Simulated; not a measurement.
hypothetical TaN (space group Pm-3m)

```xyz
6
Lattice="4.2132 0.0000 0.0000 0.0000 4.2132 0.0000 0.0000 0.0000 4.2132" Properties=species:S:1:pos:R:3 pbc="T T T"
Ta     0.0000     2.1066     2.1066
Ta     2.1066     0.0000     2.1066
Ta     2.1066     2.1066     0.0000
N      2.1066     0.0000     0.0000
N      0.0000     2.1066     0.0000
N      0.0000     0.0000     2.1066
```

The slice is a {100} plane (indices of the conventional cell) through the point (0.500, 0.000, 0.000) (fractional), spanned by u = [100] and v = [010] in vectors of this cell: u (4.21 Å) and v (4.21 Å, at 90° to u). It covers one period; positions are fractions (u, v).

The numbers are results of PBEsol (plane waves to 420 eV, PAW, scalar-relativistic), not measurements. k mesh 11×11×11. Near the nuclei the fields are pseudised (PAW); where an atom keeps semicore shells as valence, they peak there. Spin-orbit coupling is left out, though Ta is heavy. TaN is run without spin polarisation. TaN was placed on the given prototype; in this space group it isn't among the measured cells at hand, so it is a hypothetical phase, unless it forms under other conditions; the measured ambient cells at hand have space group No. 189. TaN was relaxed with its symmetry unable to fall.

### Question
What is the valence density on the shortest Ta–N line in this plane (2.11 Å), at its minimum between the atoms?

### Answer
0.68 e/Å³.

### Question
What is the ELF at the density minimum of the shortest Ta–N line in this plane (2.11 Å)?

### Answer
0.3.

### Question
Sketch the electrostatic potential energy of an electron, from the cell's mean on this plane as a map.

### Answer
```
|xxxxxx57899999999999875xxxxx|
|xxxxxx67899999999999876xxxxx|
|xxxxxx67899999999999876xxxxx|
|xxxxx4678899999999988764xxxx|
|xxxx246778899999998877642xxx|
|0000134677888888888776431000|
|0000002467777777777764200000|
|0000000246666555666642000000|
|xxxx0000344xxxxxxx4430000xxx|
|xxxxx00012xxxxxxxxx21000xxxx|
|xxxxxx000xxxxxxxxxxx000xxxxx|
|xxxxxx000xxxxxxxxxxx000xxxxx|
|xxxxxx000xxxxxxxxxxx000xxxxx|
|xxxxxx000xxxxxxxxxxx000xxxxx|
|xxxxxx000xxxxxxxxxxx000xxxxx|
|xxxxxx000xxxxxxxxxxx000xxxxx|
|xxxxxx000xxxxxxxxxxx000xxxxx|
|xxxxx00012xxxxxxxxx21000xxxx|
|xxxx0000344xxxxxxx4430000xxx|
|0000000246666555666642000000|
|0000002467777777777764200000|
|0000134677888888888776431000|
|xxxx246778899999998877642xxx|
|xxxxx4678899999999988764xxxx|
|xxxxxx67899999999999876xxxxx|
|xxxxxx67899999999999876xxxxx|
|xxxxxx57899999999999875xxxxx|
|xxxxxx57899999999999875xxxxx|
```
Scale: ten equal steps from 6.00 (start of '0') to 14.99 (end of '9'), in the order '0123456789'. Values: electrostatic potential energy of an electron, from the cell's mean, in eV. The map has 28 points along u (one character each, u = 0 at the left) and 28 along v (v = 0 in the bottom row). Points within 0.9 Å of a nucleus are blanked (x), as the pseudised field means little there. Values under 6 eV are set to 6. The zero, the cell's mean, hangs on the PAW cores.
